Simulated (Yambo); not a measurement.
Yambo run on a free-standing MoSe₂/WSe2 heterobilayer (symmetry P3m1, slab cell 29.2 Å high). The wavefunctions are PBE (stringent potentials; Quantum ESPRESSO, PseudoDojo norm-conserving, 104 Ry, no spin-orbit coupling) ones on a 6×6×1 mesh (62 occupied bands); a = 3.2827 Å, b = 3.2827 Å, c = 29.2000 Å, α = 90.00°, β = 90.00°, γ = 120.00°.

Yambo input:

```
rim_cut
HF_and_locXC
RandQpts= 1000000
RandGvec= 2 Ry
CUTGeo= "slab z"
EXXRLvcs= 104 Ry
VXCRLvcs= 416 Ry
% QPkrange
 1 | 1 | 62 | 63 |
 4 | 4 | 62 | 63 |
 5 | 5 | 62 | 63 |
 7 | 7 | 62 | 63 |
%
```

k points by index: 1 = Γ, 4 = M, 5 = (0.167, 0.167), 7 = K.

Table of the .hf output:

```
#    K-point    Band    Eo [eV]    Ehf [eV]    Vxc [eV]    Vnlxc [eV]
#
    1    62    0.000000    -0.628626    -16.11715    -16.74578
    1    63    2.607866    6.886025    -16.42588    -12.14772
    4    62    -0.865593    -2.737402    -15.19045    -17.06226
    4    63    1.674862    6.431796    -18.44735    -13.69042
    5    62    -0.913330    -1.998679    -15.59140    -16.67675
    5    63    1.167308    5.042717    -15.29950    -11.42409
    7    62    -0.103745    -0.423151    -15.42678    -15.74619
    7    63    1.265180    5.437850    -17.61728    -13.44461
```
Exchange alone, without screening.

Geometry relaxed with PBE+D3(BJ).
